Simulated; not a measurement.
The relaxed structure here is a generated cell of As: the first start was made by placing the elements on the sites of a structure type, and the end was not matched to a known phase here, so it may be hypothetical. Known forms of As include space group No. 166.

A relaxed structure of As. Space group P6₃/mmc (No. 194). Method: PBEsol (plane waves to 420 eV, PAW, scalar-relativistic).

```cif
data_As4
_chemical_formula_sum 'As4'
_space_group_name_H-M_alt 'P63/mmc'
_space_group_IT_number 194
_space_group_name_Hall '-P 6c 2c'
_cell_length_a 4.54880
_cell_length_b 4.54880
_cell_length_c 5.64245
_cell_angle_alpha 90.000
_cell_angle_beta 90.000
_cell_angle_gamma 120.000
loop_
_atom_site_label
_atom_site_type_symbol
_atom_site_symmetry_multiplicity
_atom_site_Wyckoff_symbol
_atom_site_fract_x
_atom_site_fract_y
_atom_site_fract_z
_atom_site_occupancy
As1 As 4 f 0.33333 0.66667 0.03148 1
```

| Property | Result |
|---|---|
| Volume per atom | 25.28 Å³ |
| Band gap | zero (metallic) |
| Density of states at the Fermi level | about 0.29 states/eV/atom (0.05 eV Fermi–Dirac broadening, 12×12×8 k-mesh) |
| Shortest distances | As–As 2.47 Å |
| k-mesh | 12×12×8 |

Band energies at high-symmetry points (eV from the Fermi level; labels of this space group; no spin-orbit coupling), from −5 eV up to 2.1 eV:

```csv
point,energies
Γ,-4.46 -4.46 -2.43 -2.19 -2.19 -0.38 -0.38
M,-4.36 -2.99 -2.99 -0.62 1.94 2.06
K,-3.69 -0.30 -0.30 1.72 1.98 1.98
A,-3.58 -3.58 -3.58 -3.58 -2.52 -2.52 0.79 0.79 0.79 0.79
L,-4.42 -4.42 -2.98 -2.98 -1.56 -1.56 0.61 0.61
H,-2.29 -2.29 -0.24 -0.24 0.83 0.83 1.30 1.30
```

No spin polarisation in the result.

The run could not lose the symmetry of its start: the end is stationary, and may be a saddle point rather than a minimum.
